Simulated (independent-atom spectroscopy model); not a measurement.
# X-ray reflectivity of In₂O₃ / Co / Al₂O₃

Model calculation of the specular X-ray reflectivity by Parratt recursion with Névot-Croce roughness and Henke factors; no beam divergence or background; θ is the grazing angle of incidence, not 2θ. Photon energy 8047.8 eV; layers from the top.

```
layer  density (g/cm³)  thickness (nm)  roughness of its top (nm)
In₂O₃             6.99            21.5                       0.13
   Co             7.62            13.6                       0.92
Al₂O₃             3.95       substrate                       0.24
```

(θ (°), log₁₀ R): (0.080, -0.02), (0.110, -0.02), (0.140, -0.03), (0.170, -0.04), (0.200, -0.05), (0.230, -0.06), (0.260, -0.07), (0.290, -0.10), (0.320, -0.13), (0.350, -0.24), (0.380, -0.67), (0.410, -0.83), (0.440, -1.19), (0.470, -1.26), (0.500, -1.47), (0.530, -1.83), (0.560, -1.60), (0.590, -1.72), (0.620, -2.21), (0.650, -2.10), (0.680, -2.01), (0.710, -2.32), (0.740, -2.50), (0.770, -2.26), (0.800, -2.35), (0.830, -2.81), (0.860, -2.77), (0.890, -2.50), (0.920, -2.63), (0.950, -3.06), (0.980, -2.95), (1.010, -2.75), (1.040, -2.94), (1.070, -3.35), (1.100, -3.10), (1.130, -2.92), (1.160, -3.12), (1.190, -3.58), (1.220, -3.33), (1.250, -3.13)

The reflectivity stays below one half from 0.38° on. Away from its ends the grid shows 7 minima deeper than 0.02 in log₁₀ R, and log₁₀ R is -3.1 at 1.25°.
